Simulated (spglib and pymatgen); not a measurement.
## Ca(CdAs)$_{2}$ structure problem

```cif
data_As2CaCd2
_chemical_formula_sum 'Ca1 Cd2 As2'
_space_group_name_H-M_alt 'P-3m1'
_space_group_IT_number 164
_space_group_name_Hall '-P 3 2"'
_cell_length_a 4.41388
_cell_length_b 4.41388
_cell_length_c 7.20606
_cell_angle_alpha 90.000
_cell_angle_beta 90.000
_cell_angle_gamma 120.000
loop_
_atom_site_label
_atom_site_type_symbol
_atom_site_symmetry_multiplicity
_atom_site_Wyckoff_symbol
_atom_site_fract_x
_atom_site_fract_y
_atom_site_fract_z
_atom_site_occupancy
Ca1 Ca 1 a 0.00000 0.00000 0.00000 1
Cd1 Cd 2 d 0.66667 0.33333 0.36675 1
As1 As 2 d 0.33333 0.66667 0.23766 1
```

Q: Which lines does a powder of this crystal give with Fe Kα radiation (λ = 1.93735 Å)?

A: Simulated powder pattern, Fe Kα, λ = 1.93735 Å (kinematic, ideal powder, no thermal factors, no anomalous dispersion; the 30 strongest lines at most, above 1 %, up to 2θ = 90°):

```json
[
 {"2θ (°)": "15.45", "d (Å)": "7.206", "I/Imax (%)": "29", "hkl": "(0001)"},
 {"2θ (°)": "29.36", "d (Å)": "3.823", "I/Imax (%)": "48", "hkl": "(1 0 -1 0)"},
 {"2θ (°)": "31.19", "d (Å)": "3.603", "I/Imax (%)": "11", "hkl": "(0002)"},
 {"2θ (°)": "33.34", "d (Å)": "3.377", "I/Imax (%)": "41", "hkl": "(1 0 -1 1)+(0 1 -1 1)"},
 {"2θ (°)": "43.36", "d (Å)": "2.622", "I/Imax (%)": "100", "hkl": "(0 1 -1 2)+(1 0 -1 2)"},
 {"2θ (°)": "47.57", "d (Å)": "2.402", "I/Imax (%)": "7.3", "hkl": "(0003)"},
 {"2θ (°)": "52.07", "d (Å)": "2.207", "I/Imax (%)": "83", "hkl": "(1 1 -2 0)"},
 {"2θ (°)": "54.65", "d (Å)": "2.110", "I/Imax (%)": "7.9", "hkl": "(1 1 -2 1)"},
 {"2θ (°)": "56.89", "d (Å)": "2.034", "I/Imax (%)": "44", "hkl": "(0 1 -1 3)+(1 0 -1 3)"},
 {"2θ (°)": "60.90", "d (Å)": "1.911", "I/Imax (%)": "6.6", "hkl": "(2 0 -2 0)"},
 {"2θ (°)": "61.96", "d (Å)": "1.882", "I/Imax (%)": "10", "hkl": "(1 1 -2 2)"},
 {"2θ (°)": "63.25", "d (Å)": "1.847", "I/Imax (%)": "6.5", "hkl": "(0 2 -2 1)+(2 0 -2 1)"},
 {"2θ (°)": "70.02", "d (Å)": "1.688", "I/Imax (%)": "25", "hkl": "(2 0 -2 2)+(0 2 -2 2)"},
 {"2θ (°)": "72.94", "d (Å)": "1.630", "I/Imax (%)": "4.4", "hkl": "(1 0 -1 4)+(0 1 -1 4)"},
 {"2θ (°)": "73.18", "d (Å)": "1.625", "I/Imax (%)": "12", "hkl": "(1 1 -2 3)"},
 {"2θ (°)": "80.74", "d (Å)": "1.496", "I/Imax (%)": "17", "hkl": "(2 0 -2 3)+(0 2 -2 3)"},
 {"2θ (°)": "84.21", "d (Å)": "1.445", "I/Imax (%)": "5.7", "hkl": "(2 1 -3 0)"},
 {"2θ (°)": "84.46", "d (Å)": "1.441", "I/Imax (%)": "1.8", "hkl": "(0005)"},
 {"2θ (°)": "86.28", "d (Å)": "1.417", "I/Imax (%)": "5.6", "hkl": "(2 1 -3 1)+(1 2 -3 1)"}
]
```

Structure: Materials Project mp-7067, relaxed with DFT. Analysis: spglib and pymatgen, 0.01 Å.
